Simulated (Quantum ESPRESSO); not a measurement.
# Moving one atom in Ge4Si2PGa

These are calculations, not measurements. They come from pw.x of Quantum ESPRESSO 7.5, a plane-wave density functional program, with PseudoDojo standard norm-conserving files (v0.5 for PBE, v0.4.1 for LDA and PBEsol). The cells are made up: elements, strain and atom displacements were drawn at random, and nothing was relaxed. There is no spin polarisation, spin-orbit coupling or dispersion term.

The cell has 8 sites of a zincblende or diamond lattice. Sites 1 to 4 hold Ge Si Ge P; sites 5 to 8 hold Ga Ge Si Ge. Cell vectors in Å: (5.553, 0.037, 0.022); (0.037, 5.529, 0.027); (0.022, 0.027, 5.614). Settings: PBE, cutoff 1088 eV, 6 x 6 x 6 k mesh shifted by half a step, Fermi-Dirac smearing of 0.1 eV.

Each run shifts the Si atom on site 7 along y and leaves all else fixed. Site 4 is one of its nearest neighbours. E is the free energy of the cell above the lowest run shown.

| run | shift (Å) | Fy on site 7 (eV/Å) | Fy on site 4 (eV/Å) | P (GPa) | E (meV) |
| --- | --- | --- | --- | --- | --- |
| 1 | -0.0841 | 5.009 | -1.222 | 5.20 | 723.3 |
| 3 | 0.0402 | 3.671 | -1.029 | 4.21 | 181.9 |
| 4 | 0.0539 | 3.514 | -1.001 | 4.12 | 132.7 |
| 5 | 0.0718 | 3.305 | -0.963 | 4.01 | 71.7 |
| 6 | 0.0841 | 3.161 | -0.935 | 3.94 | 31.9 |
| 7 | 0.0944 | 3.039 | -0.911 | 3.88 | 0.0 |
| 2 | -0.0561 | ? | ? | ? | ? |

A rerun of one of these cells at 1377 eV and k mesh 8 x 8 x 8 moved values by no more than 0.002 eV in the cell's energy, 0.02 GPa in stress and 0.004 eV/Å in force.

## Worked fit

A parabola through the six runs shown gives Fy on site 7 = 4.121 - 10.99 u - 5.0 u² eV/Å, with u in Å and a scatter of 0.001 eV/Å. Minus the slope, 10.99 ± 0.06 eV/Å², is this atom's force constant along y at u = 0, with its periodic images moving too. The fitted force does not vanish within the range. The error is the larger of the fit's own and the change that a cubic makes, rounded up.

## Withheld run

Question: what Fy on site 7 should run 2 give?

The fit gives 4.722 eV/Å. The calculation gave 4.724 eV/Å.

```
run,shift (Å),Fy on site 7 (eV/Å),Fy on site 4 (eV/Å),P (GPa),E (meV)
2,-0.0561,4.724,-1.188,4.95,587.0
```